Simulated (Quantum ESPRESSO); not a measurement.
Quadrupole interaction in ZrSeS

```yaml
crystal:
  lattice:
    - [3.75002, 0.00000, 0.00000]
    - [-1.87501, 3.24761, 0.00000]
    - [0.00000, 0.00000, 6.23482]
  atoms:
    - { symbol: Zr, position: [0.00000, 0.00000, 0.01251] }
    - { symbol: Se, position: [0.66667, 0.33333, 0.75338] }
    - { symbol: S, position: [0.33333, 0.66667, 0.23411] }
```
The geometry is a computed Materials Project entry, not a measured one. It is ZrSeS in P3m1; whether this form has been observed was not checked. Stability against distortions was not tested. Forces on the atoms reach 0.12 eV/Å at this level. The layers lie 3.2 Å apart; this gap hangs on dispersion, and neither it nor the stacking was checked against the measured crystal. The run has no spin polarisation.

Convention: |Vzz| is the largest principal value, η_Q = (Vxx − Vyy)/Vzz, |C_Q| = |eQVzz/h|. Cores are frozen. Against all-electron runs on small test molecules, this scheme's |Vzz| missed by −3 % on S. Zr, Se had no test against all-electron runs.

Quadrupole moments taken as inputs (sizes, barn, from the tables of PySCF and pymatgen): ⁹¹Zr 0.176, ³³S 0.0678.

Task: What do the calculations give at each independent site (field gradients by the PAW reconstruction of the field gradient on a scalar-relativistic PBE ground state (a modified build of Quantum ESPRESSO, JTH datasets), 20 Ha, k-mesh 7×7×4 through Γ)?

Result: 
```
site         site symmetry  Vzz (10²¹ V/m²)   η_Q  ∣C_Q∣ (MHz)
-----------  -------------  ---------------  ----  -----------
Zr (atom 1)             3m            -1.07  0.00  4.54 (⁹¹Zr)
Se (atom 2)             3m            -2.02  0.00            –
S (atom 3)              3m             0.44  0.00   0.72 (³³S)
```
